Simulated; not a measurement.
Cs₃CoF₆:
```xyz
10
Lattice="0.0000 4.6331 4.6331 4.6331 0.0000 4.6331 4.6331 4.6331 0.0000" Properties=species:S:1:pos:R:3 pbc="T T T"
Cs     2.3165     2.3165     2.3165
Cs     6.9496     6.9496     6.9496
Cs     4.6331     4.6331     4.6331
Co     0.0000     0.0000     0.0000
F      1.8476     4.6331     4.6331
F      7.4186     4.6331     4.6331
F      4.6331     1.8476     4.6331
F      4.6331     7.4186     4.6331
F      4.6331     4.6331     1.8476
F      4.6331     4.6331     7.4186
```

Relaxed with r²SCAN.

### Question
Give charges and volumes of the independent atoms from Bader basins, r²SCAN (plane waves, PAW).

### Answer


| atom | Bader charge (e) | Bader volume (Å³) |
|---|---|---|
| Cs1 | +0.92 | 35.7 |
| Cs3 | +0.92 | 30.7 |
| Co4 | +1.73 | 6.9 |
| F5 | -0.75 | 15.0 |

Space group Fm-3m. The first step of the workflow began from a Materials Project structure, measured or hypothetical; the Crystallography Open Database copy checked does not list it. Whether it is the stable phase at ambient conditions was not checked. The cell was relaxed with r²SCAN under the symmetry of its start; whether a distortion lowers the energy is not shown. The run is not spin-polarised, so the values are for low-spin Co(III); the real CoF₆³⁻ ion is high-spin. No Hubbard U is applied. Spin–orbit coupling is left out wherever it is not named.

Potentials: the later of the program's two PAW sets.
